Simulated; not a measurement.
A run. Input:

Input:
```yaml
crystal:
  lattice:
    - [3.9213017038, 0.0, 0.0]
    - [-1.9606508519, 3.3959468914, 0.0]
    - [0.0, 0.0, 37.0]
  periodic: [true, true, false]
  atoms:
    - { symbol: Si, position: [0.3333333333, 0.6666666667, 0.490333592] }
    - { symbol: Si, position: [0.6666666667, 0.3333333333, 0.509666408] }
    - { symbol: Br, position: [0.3333333333, 0.6666666667, 0.4300475962] }
    - { symbol: Br, position: [0.6666666667, 0.3333333333, 0.5699524038] }
kpoints:
  mp_grid: { grid: [12, 12, 1] }
hamiltonian:
  xc: r2scan
  dispersion: d4
  pseudopotentials: { kind: paw }
scf:
  occupations: { method: fixed }
checkpoint: { read: static.run }
output: { write_density: true, elf: true, volumetric_format: npy }
```

Output (shortened):

```
Pseudopotential: Si, paw, valence charge 4
Pseudopotential: Br, paw, valence charge 7
Functional definition: r2SCAN
Crystal: 4 atoms, lattice volume = 492.712 Å³
Basis set: ecut = 500 eV, 12429 PW (Γ), exchange–correlation on 120×120×1080 points (64 copies of the dense FFT grid, shifted against one another)
Bands: 15, of which v1, the nominal top of the filled ones, is band 11 counted from 1 (10 counted from 0)
Symmetry: 12 space group operations
Space group: P-3m1 (ITA 164), of the structure as read, at distance tolerance 7.9e-5 Å
k-points: 19 of 144
Stability of the state it starts from, as read at its close in the unpolarized treatment …
iter 1 solved again at ethr=1.53e-6 eV; its pass at ethr=3.10e-3 eV (dr2=3.37e-4 eV) is discarded
SCF iter   1: F=—  HF=-6866.074724 eV  |F-HF|=—  |Δ(HF+E_count)|=         —  Δρ=2.63e-6  dr2=1.61e-8  dr2_τ=4.76e-9  ethr=1.53e-6  ⟨swp⟩=4.7  Hψ=3118  notcnv=0  defer=38
preconditioner: auto → Resta (q_TF=auto, 1.625 Å⁻¹)
SCF iter   2: F=—  HF=-6866.074600 eV  |F-HF|=—  |Δ(HF+E_count)|=   1.24e-4  Δρ=1.44e-6  dr2=5.35e-9  dr2_τ=4.04e-9  ethr=7.30e-11  ⟨swp⟩=16.4  Hψ=2692  notcnv=0
SCF iter   3: F=-6866.074600 eV  HF=-6866.074600 eV  |F-HF|=8.70e-10  |Δ(HF+E_count)|=  8.93e-10  Δρ=9.45e-7  dr2=2.24e-9  dr2_τ=6.41e-10  ethr=2.43e-11  ⟨swp⟩=1.0  Hψ=723  notcnv=0
SCF 1 converged in 3 iterations: F = -6866.074600 eV  dr2 = 2.24e-9
SCF converged after 3 iterations
Free energy (F): -6866.074600 eV
Harris-Foulkes:  -6866.074600 eV  (|F-HF|=8.70e-10)
Internal energy: -6866.074600 eV  (E = F + TS)
E sigma→0 (E₀):  -6866.074600 eV
Fermi energy:    -5.609398 eV
--- Per-component energies (eV) ---
  E_band       = -256.778158
  E_kinetic    = 348.396585
  E_local      = -22816.375710  (includes V_loc(G=0)·N_el)
  E_nonlocal   = 189.432222
  E_hartree    = 11180.018837
  E_xc         = -603.542534
  E_vxc        = -327.876389  (∫ρ·V_xc dr)
  E_paw        = -5579.433155  (= ΣΔE_a)
  E_vpaw       = -26.371937  (= ΣTr[D̂ρ^β])
  E_aug_tail   = 0.000009  (compensation charges beyond the density's cutoff)
  E_vtau       = 15.979846  (kinetic-family band-sum trace: ∫τ·v_τ [+ j·A + Jᵃ·Aᵃ] dr)
  E_ewald      = 10416.197037
  E_disp       = -0.298637  (pairwise vdW)
  E_core_change = -0.469253  (= ΣΔE_core)
  E_smearing   =  0.000000  (= −TS)
  E_closure    =  0.000000  (closes the sum)
  Σ components = -6866.074600   (vs F -6866.074600, Δ=0.00e0)
  [band-id]    e_kinetic+e_local+e_nonlocal+2·e_hartree+e_vxc+e_vpaw+e_augmentation_tail+e_vtau = -256.777701   (vs E_band -256.778158, Δ=4.57e-4)
--- Band table (eV; the first three rows and the last of 19) ---
  k-point 0: bands = ["-21.4771", "-21.3233", "-16.3319", "-11.5566", "-9.3503", "-7.7896", "-7.7896", "-7.2999", "-7.2999", "-5.6094", "-5.6094", "-4.1092", "-2.3567", "-2.0002", "-2.0002"]
  k-point 1: bands = ["-21.4557", "-21.3069", "-16.2617", "-11.5450", "-9.3576", "-8.1127", "-7.8685", "-7.4363", "-7.3255", "-6.0341", "-5.7020", "-3.8132", "-2.2734", "-1.8327", "-1.7176"]
  k-point 2: bands = ["-21.3959", "-21.2619", "-16.0527", "-11.5352", "-9.3974", "-8.8589", "-8.0683", "-7.7746", "-7.3991", "-6.7532", "-5.9079", "-3.4818", "-2.5292", "-0.9768", "-0.8503"]
  k-point 18: bands = ["-21.0644", "-21.0644", "-13.5708", "-13.5708", "-10.3063", "-9.8141", "-9.8141", "-8.6834", "-8.1204", "-8.1204", "-7.5690", "-1.6385", "-1.6385", "-0.6399", "0.8452"]
```

Cost: very roughly 29 core-seconds on shared cores.

The layer was typed in or built on a layer type; whether it exists free-standing was not checked. The r²SCAN+D4 relaxation kept the symmetry of its start; whether a distortion lowers the energy is not shown. Scalar-relativistic: spin–orbit coupling is off unless named, which matters more the heavier the elements.

Potentials: the later of the program's two PAW sets.

The program is a plane-wave DFT code.
